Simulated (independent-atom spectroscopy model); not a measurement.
# X-ray reflectivity of Rh / CeO₂ / WS₂ / Al₂O₃

Model calculation of the specular X-ray reflectivity by Parratt recursion with Névot-Croce roughness and Henke factors; no beam divergence or background; θ is the grazing angle of incidence, not 2θ. Photon energy 6930.3 eV; layers from the top.

```
layer  density (g/cm³)  thickness (nm)  roughness of its top (nm)
   Rh            11.81            29.4                        0.5
 CeO₂             6.65            11.1                       0.32
  WS₂             6.79            2.05                       0.68
Al₂O₃             3.95       substrate                       0.56
```

(θ (°), log₁₀ R): (0.080, -0.01), (0.110, -0.02), (0.140, -0.02), (0.170, -0.03), (0.200, -0.04), (0.230, -0.04), (0.260, -0.05), (0.290, -0.06), (0.320, -0.07), (0.350, -0.08), (0.380, -0.09), (0.410, -0.11), (0.440, -0.13), (0.470, -0.16), (0.500, -0.21), (0.530, -0.31), (0.560, -0.55), (0.590, -0.72), (0.620, -0.96), (0.650, -1.21), (0.680, -1.17), (0.710, -1.30), (0.740, -1.62), (0.770, -1.73), (0.800, -1.57), (0.830, -1.62), (0.860, -1.99), (0.890, -2.24), (0.920, -1.95), (0.950, -1.91), (0.980, -2.14), (1.010, -2.49), (1.040, -2.52), (1.070, -2.34), (1.100, -2.26), (1.130, -2.38), (1.160, -2.80), (1.190, -3.05), (1.220, -2.61), (1.250, -2.47), (1.280, -2.67), (1.310, -3.17), (1.340, -3.28), (1.370, -2.95), (1.400, -2.85), (1.430, -2.92), (1.460, -3.15), (1.490, -3.59), (1.520, -3.55), (1.550, -3.12)

The reflectivity stays below one half from 0.53° on. Away from its ends the grid shows 7 minima deeper than 0.02 in log₁₀ R, and log₁₀ R is -3.1 at 1.55°.
